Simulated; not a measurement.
BaTiO₃:
```
CELL_PARAMETERS angstrom
      3.95548     0.00000     0.00000
      0.00000     3.95548     0.00000
      0.00000     0.00000     4.04600
ATOMIC_POSITIONS crystal
  Ba 0.50000 0.50000 0.58272
  Ti 0.00000 0.00000 0.09791
  O  0.00000 0.50000 0.06335
  O  0.50000 0.00000 0.06335
  O  0.00000 0.00000 0.55266
```

Relaxed with PBEsol. Special points in fractions of this cell's reciprocal vectors: Γ (0.000, 0.000, 0.000); X (0.000, 0.500, 0.000); M (0.500, 0.500, 0.000); Z (0.000, 0.000, 0.500); R (0.000, 0.500, 0.500); A (0.500, 0.500, 0.500).

List the band energies nearest the valence-band maximum at these points for plane-wave PAW PBEsol.

In eV from the valence-band maximum; about four levels below and three above (degenerate sets whole), none deeper than 8.9 eV; points with the same levels are listed once.

```tsv
k	below	above
Γ	-1.29 -0.46 -0.37 -0.37	1.85 2.23 2.23
X	-1.94 -1.74 -1.16 -0.98	2.34 3.66 3.72
M	-1.83 -0.99 -0.99 -0.04	3.76 3.76 4.14
Z	-2.04 -2.01 -0.68 -0.68	1.98 3.67 3.67
R	-1.75 -0.97 -0.93 -0.27	3.70 3.70 4.05
A	-2.44 -2.44 -0.22 -0.22 0.00	4.31 4.31 4.37
```

Space group P4mm. The PBEsol relaxation kept the symmetry of its start. The run is not spin-polarised. Spin–orbit coupling is left out wherever it is not named.

Potentials: the earlier of the program's two PAW sets. The files were generated under PBE; for other functionals the program regenerates the frozen cores, and for LDA and PBEsol the local potential too.
